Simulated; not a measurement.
Cs₂KYCl₆:
```xyz
10
Lattice="0.0000 5.4114 5.4114 5.4114 0.0000 5.4114 5.4114 5.4114 0.0000" Properties=species:S:1:pos:R:3 pbc="T T T"
K      5.4114     5.4114     5.4114
Cs     8.1171     8.1171     8.1171
Cs     2.7057     2.7057     2.7057
Y      0.0000     0.0000     0.0000
Cl     2.5703     5.4114     5.4114
Cl     8.2525     5.4114     5.4114
Cl     5.4114     2.5703     5.4114
Cl     5.4114     8.2525     5.4114
Cl     5.4114     5.4114     2.5703
Cl     5.4114     5.4114     8.2525
```

x, y and z are the axes in which the lattice vectors are written.

### Question
Give the high-frequency dielectric tensor and the Born effective charge tensors of the independent atoms from DFPT, LDA (plane waves, PAW).

### Answer

ε∞:
```
2.82  0.00  0.00
0.00  2.82  0.00
0.00  0.00  2.82
```
Z* of atom 1 (K), rows: field, columns: displacement, in e:
```
1.24  0.00  0.00
0.00  1.24  0.00
0.00  0.00  1.24
```
Z* of atom 2 (Cs), rows: field, columns: displacement, in e:
```
1.33  0.00  0.00
0.00  1.33  0.00
0.00  0.00  1.33
```
Z* of atom 4 (Y), rows: field, columns: displacement, in e:
```
3.38  0.00  0.00
0.00  3.38  0.00
0.00  0.00  3.38
```
Z* of atom 5 (Cl), rows: field, columns: displacement, in e:
```
-1.89   0.00   0.00
 0.00  -0.88   0.00
 0.00   0.00  -0.88
```

Space group Fm-3m. The workflow started from a Materials Project entry (that database holds measured and hypothetical structures alike); the Crystallography Open Database copy checked does not list it. Its standing as an ambient phase is unchecked. Symmetry was held in the LDA relaxation. At this level the phase is dynamically unstable (imaginary phonons). No spin polarisation was allowed. Scalar-relativistic: spin–orbit coupling is off unless named, which matters more the heavier the elements.

Potentials: the later of the program's two PAW sets.
